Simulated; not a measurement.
Sn4As3 and its competing phases

The calculation used DFT PBE, scalar-relativistic, plane waves, PAW. All cells share a 420 eV cutoff and Γ-centred k meshes spaced at most about 0.3 Å⁻¹ (about 0.25 or finer for metals, 2π included). No spin polarisation.

Formation energies are uncorrected and refer to the elements' standard structures at the same level. The references include grey tin.

Temperature and zero-point effects are left out. In P-62m, R-3m an odd number of electrons in the primitive cell allows no gap without spin; a larger cell or a magnetic state could open one. The reference form of As is held partly by dispersion forces, which this level lacks.

The competitors are the elements and 4 reference phases of this chemical system (from databases or known types: Sn3As, Sn3As4, Sn4As3, SnAs), relaxed at the same level; other known phases may be missing.

The candidate was reached from: random cell.

```yaml
crystal:
  lattice:
    - [5.94306, 0.00000, 0.00000]
    - [-2.97153, 5.14684, 0.00000]
    - [0.00000, 0.00000, 5.75280]
  atoms:
    - { symbol: Sn, position: [0.33333, 0.66667, 0.00000] }
    - { symbol: Sn, position: [0.66667, 0.33333, 0.00000] }
    - { symbol: Sn, position: [0.00000, 0.00000, 0.50000] }
    - { symbol: Sn, position: [0.00000, 0.00000, 0.00000] }
    - { symbol: As, position: [0.53078, 0.00000, 0.50000] }
    - { symbol: As, position: [0.00000, 0.53078, 0.50000] }
    - { symbol: As, position: [0.46922, 0.46922, 0.50000] }
```

Q: Is it stable, and against what?

A: Not the lowest form: another structure of the same formula lies lower. Its formation energy is 0.227 eV/atom. The lowest competing phase at this composition is this:

```
 phase     space group  source  share of atoms  ΔE_f (eV/atom)
Sn4As3  R-3m (No. 166)     COD          1.0000          -0.074
```

The candidate lies 0.30 eV/atom above this phase. The candidate matches no cell in the subsets of the Crystallography Open Database and the Materials Project at hand. A phase this far over the hull is unlikely to be made.
